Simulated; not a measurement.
hypothetical MoP (CsCl type)

```yaml
crystal:
  lattice:
    - [2.97453, 0.00000, 0.00000]
    - [0.00000, 2.97453, 0.00000]
    - [0.00000, 0.00000, 2.97453]
  atoms:
    - { symbol: Mo, position: [0.00000, 0.00000, 0.00000] }
    - { symbol: P, position: [0.50000, 0.50000, 0.50000] }
```

The slice is a {100} plane (indices of the conventional cell) through the point (0.500, 0.500, 0.500) (fractional), spanned by u = [100] and v = [010] in vectors of this cell: u (2.97 Å) and v (2.97 Å, at 90° to u). It covers one period; positions are fractions (u, v).

These are PBEsol (plane waves to 420 eV, PAW, scalar-relativistic) values and carry that method's errors. k mesh 16×16×16. Near the nuclei the fields are pseudised (PAW); where an atom keeps semicore shells as valence, they peak there. MoP is run without spin polarisation. MoP was placed on the CsCl prototype; in this space group it isn't among the measured cells at hand, so it is a hypothetical phase, unless it forms under other conditions. MoP was relaxed with its symmetry unable to fall.

Predict the map of the electrostatic potential energy of an electron, from the cell's mean on the slice.


```
|xxxxxxxxxxx14789998741xxxxxxxxxx|
|xxxxxxxxxxx15789998751xxxxxxxxxx|
|xxxxxxxxxxx25789998752xxxxxxxxxx|
|xxxxxxxxxx0367999997630xxxxxxxxx|
|xxxxxxxxxx1468999998641xxxxxxxxx|
|xxxxxxxxx035789999987530xxxxxxxx|
|xxxxxxxxx246789999987642xxxxxxxx|
|xxxxxxxx14578899999887541xxxxxxx|
|xxxxxx024567889999988765420xxxxx|
|xxxx0134567888888888887654310xxx|
|11123456778888888888888776543211|
|44556677888888888888888887766554|
|77777888888888777778888888887777|
|88889999998887777777888999999888|
|99999999998887777777888999999999|
|99999999998887777777888999999999|
|99999999998887777777888999999999|
|88889999998887777777888999999888|
|77777888888888777778888888887777|
|44556677888888888888888887766554|
|11123456778888888888888776543211|
|xxxx0134567888888888887654310xxx|
|xxxxxx024567889999988765420xxxxx|
|xxxxxxxx14578899999887541xxxxxxx|
|xxxxxxxxx246789999987642xxxxxxxx|
|xxxxxxxxx035789999987530xxxxxxxx|
|xxxxxxxxxx1468999998641xxxxxxxxx|
|xxxxxxxxxx0367999997630xxxxxxxxx|
|xxxxxxxxxxx25789998752xxxxxxxxxx|
|xxxxxxxxxxx15789998751xxxxxxxxxx|
|xxxxxxxxxxx14789998741xxxxxxxxxx|
|xxxxxxxxxxx14789998741xxxxxxxxxx|
```
Scale: ten equal steps from 6.34 (start of '0') to 13.55 (end of '9'), in the order '0123456789'. Values: electrostatic potential energy of an electron, from the cell's mean, in eV. The map has 32 points along u (one character each, u = 0 at the left) and 32 along v (v = 0 in the bottom row). Points within 1 Å of a nucleus are blanked (x), as the pseudised field means little there. The zero, the cell's mean, hangs on the PAW cores.
